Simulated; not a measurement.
**Convergence test, Zr₂N**

Theory: DFT PBE, scalar-relativistic, plane waves, PAW.

```cif
data_structure
_symmetry_space_group_name_H-M 'P 1'
_symmetry_Int_Tables_number 1
_cell_length_a 5.4121
_cell_length_b 5.3689
_cell_length_c 3.3323
_cell_angle_alpha 89.639
_cell_angle_beta 90.221
_cell_angle_gamma 88.636
_cell_volume 96.80
loop_
_atom_site_label
_atom_site_type_symbol
_atom_site_fract_x
_atom_site_fract_y
_atom_site_fract_z
_atom_site_occupancy
Zr1 Zr 0.30532 0.29893 0.00789 1
Zr2 Zr 0.71034 0.68743 0.99757 1
Zr3 Zr 0.80291 0.21492 0.51133 1
Zr4 Zr 0.20677 0.79505 0.48916 1
N1 N 0.00117 0.00493 0.99965 1
N2 N 0.50060 0.51026 0.50577 1
```

- plane-wave cutoff: 420 eV
- occupation rule: Gaussian smearing, 0.1 eV
- spin treatment: unpolarised

The atoms stay fixed while the k-point mesh is varied. ΔE is the energy extrapolated to zero smearing, less that of the reference run (6×6×8). The cell was strained and its atoms displaced at random, so that forces don't vanish. The meshes are Γ-centred. Pressure is positive in compression.

Times are rough; the reference took 49 s on 1 thread of Arm Neoverse V2, with other jobs on the host, peak memory 0.58 GiB.

**Question.** Tried: 1×1×1, 1×1×2, 2×2×4, 4×4×6, 6×6×8. From which k-point mesh on does the energy per atom stay within 100, 10 and 1 meV of the reference?

**Answer.** 1×1×2 for 100 meV, 4×4×6 for 10 meV, none but the reference for 1 meV. The reference itself isn't shown to be converged. At 4×4×6, where the energy is within 10 meV, force components still miss by up to 0.098 eV/Å, where the largest force is 1.622 eV/Å.

```csv
mesh,ΔE (meV/atom),P (GPa),largest change of a force component (eV/Å),irreducible points,wall time (s)
1×1×1,609,10.17,2.772,1,0.92
1×1×2,39.0,4.33,1.237,2,1.1
2×2×4,-25.7,0.90,0.398,12,3.4
4×4×6,-1.79,1.47,0.098,52,17
6×6×8,0.00,1.48,0.000,148,49
```